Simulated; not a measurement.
BeSe:
```cif
data_BeSe
_chemical_formula_sum 'Se1 Be1'
_space_group_name_H-M_alt 'P 1'
_space_group_IT_number 1
_cell_length_a 3.64996
_cell_length_b 3.64996
_cell_length_c 3.64996
_cell_angle_alpha 60.000
_cell_angle_beta 60.000
_cell_angle_gamma 60.000
loop_
_space_group_symop_operation_xyz
  'x, y, z'
loop_
_atom_site_label
_atom_site_type_symbol
_atom_site_fract_x
_atom_site_fract_y
_atom_site_fract_z
_atom_site_occupancy
Se1 Se 0.75000 0.75000 0.75000 1
Be1 Be 0.00000 0.00000 0.00000 1
```

Relaxed with r²SCAN. r²SCAN (plane waves, PAW) gives a gap of 3.12 eV.

### Question
What gap does HSE06 give on the same cell (PAW)?

### Answer
3.49 eV, 0.36 eV more. The hybrid was solved on a coarser mesh and at special points; its gap is the smallest among all of these.

```tsv
k	v1 r²SCAN	c1 r²SCAN	v1 HSE06	c1 HSE06
Γ	0.00	5.04	?	?
X	-2.68	3.12	-2.85	3.49
L	-1.08	4.90	?	?
W	-3.30	6.62	?	?
K	-2.23	4.26	?	?
```

### Question
Top valence (v1) and lowest conduction level (c1) in eV from each method's valence maximum (which need not be a listed point): supply the withheld HSE06 values.

### Answer

- W, v1 HSE06: -3.49
- W, c1 HSE06: 7.10
- L, v1 HSE06: -1.15
- L, c1 HSE06: 5.31
- Γ, v1 HSE06: 0.00
- Γ, c1 HSE06: 5.37
- K, v1 HSE06: -2.37
- K, c1 HSE06: 4.66

Cost on shared cores: the r²SCAN run (SCF on a 9×9×9 mesh, then bands and DOS) about 30 core-seconds (a rough figure), the HSE06 run (SCF on 7×7×7, then a few points) around 2.8 core-minutes (rough); the tasks are unlike.

Space group F-43m (zinc blende). The cell was relaxed with r²SCAN under the symmetry of its start; phonons on a q-mesh show no instability. Spin–orbit coupling is left out wherever it is not named.

Potentials: the later of the program's two PAW sets.
